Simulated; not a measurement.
Formation energies at 0 K from PBEsol (plane waves, PAW), against the elements in the same set-up, with no fitted corrections:

| phase | ΔH_f (eV/atom) |
|---|---|
| HfO2, P2_1/c (Hf on 4e, O on 4e, O on 4e) | -3.517 |
| Hf6O, P-31m (Hf on 6k, O on 1a) | -0.812 |
| Hf2O3, P-4m2 (Hf on 2g, O on 1a, O on 1b, O on 1d) | -2.908 |

Question: Is Hf2O3, P-4m2 (Hf on 2g, O on 1a, O on 1b, O on 1d) stable against these phases and the elements?

Answer: The lowest competing mixture is 0.87 HfO2 + 0.13 Hf6O (fractions of atoms) at -3.173 eV/atom, so it lies 264 meV/atom above it and would decompose. The full set behind this holds at least three quarters of the ordered compounds of these elements in the selection from the Crystallography Open Database that was checked; others could change the result.

Typed or built starts, not in the databases checked: Hf2O3, P-4m2 (Hf on 2g, O on 1a, O on 1b, O on 1d); Hf6O, P-31m (Hf on 6k, O on 1a). All cells were relaxed under the symmetry of their starts (and spin orders); stability against distortions was not tested throughout. Named crystals with no word on spin ran without spin polarisation. Scalar-relativistic: spin–orbit coupling is off unless named, which matters more the heavier the elements.

Potentials: the earlier of the program's two PAW sets. The files were generated under PBE; for other functionals the program regenerates the frozen cores, and for LDA and PBEsol the local potential too.

Formation energies count from the lowest solids of the elements computed at the same level, not from gases.
